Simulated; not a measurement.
N (P4_2/mnm), relaxed with PBE (plane waves, PAW): a = b = 4.479 Å, c = 5.797 Å, α = β = γ = 90.00°.

- gap (eV) = 7.42

Q: The same phase is relaxed and computed with PBEsol in the same code. What are the cell and these values now?

A: a = 4.4761 Å, b = 4.4761 Å, c = 5.8086 Å, α = 90.00°, β = 90.00°, γ = 90.00°.

gap (eV): 7.42

Not the usual ambient phase: N, P4_2/mnm (N on 4f). Gas or liquid at ambient conditions: N, P4_2/mnm (N on 4f). Weakly bound layers, chains or molecules computed without a dispersion correction, so cells and soft constants are ill determined: N, P4_2/mnm (N on 4f) with PBE; N, P4_2/mnm (N on 4f) with PBEsol. All cells were relaxed under the symmetry of their starts (and spin orders); stability against distortions was not tested throughout.

Potentials: the later of the program's two PAW sets.

The program is a plane-wave DFT code.
